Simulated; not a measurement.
The start is a relaxed ZrN cell, doubled along one cell vector, shaken by Gaussian noise of σ = 0.08 Å a coordinate. Cell shape, volume and atoms are optimised at zero target pressure with PBEsol (plane waves to 420 eV, PAW, scalar-relativistic). The first steps use a coarse 9×9×5 k-mesh.

Input geometry:
```
CELL_PARAMETERS angstrom
      0.00000     2.27641     2.27641
      2.27641     0.00000     2.27641
      4.55282     4.55282     0.00000
ATOMIC_POSITIONS crystal
  Zr 0.01387 0.97751 0.01603
  Zr 0.98646 0.01842 0.49018
  N  0.47916 0.46505 0.26834
  N  0.53800 0.51308 0.74909
```

| Quantity | Result |
|---|---|
| Initial pressure | +4 GPa (positive: the cell is compressed) |
| Energy released | 0.08 eV/atom |
| Relative to the parent | The parent structure is recovered, Fm-3m (No. 225) |
| Shortest distances (start → end) | The closest pairs of elements (up to four, under 3.6 Å), start → end: N–Zr 2.14 → 2.28 Å; N–N 3.07 → 3.22 Å; Zr–Zr 3.07 → 3.22 Å |
| Band gap at the end | zero (metallic) |
| Optimiser moves | 6 |

It ends as:

```cif
data_N4Zr4
_chemical_formula_sum 'Zr4 N4'
_space_group_name_H-M_alt 'Fm-3m'
_space_group_IT_number 225
_space_group_name_Hall '-F 4 2 3'
_cell_length_a 4.55277
_cell_length_b 4.55277
_cell_length_c 4.55277
_cell_angle_alpha 90.000
_cell_angle_beta 90.000
_cell_angle_gamma 90.000
loop_
_atom_site_label
_atom_site_type_symbol
_atom_site_symmetry_multiplicity
_atom_site_Wyckoff_symbol
_atom_site_fract_x
_atom_site_fract_y
_atom_site_fract_z
_atom_site_occupancy
Zr1 Zr 4 b 0.50000 0.50000 0.50000 1
N1 N 4 a 0.00000 0.00000 0.00000 1
```
(The calculation used a cell of 2 atoms; values per cell refer to that cell.)

Final values are on a 18×18×18 k-mesh of the relaxed cell. No spin polarisation in the result. The relaxed primitive cell holds an odd number of electrons. A magnetic state may lie lower.
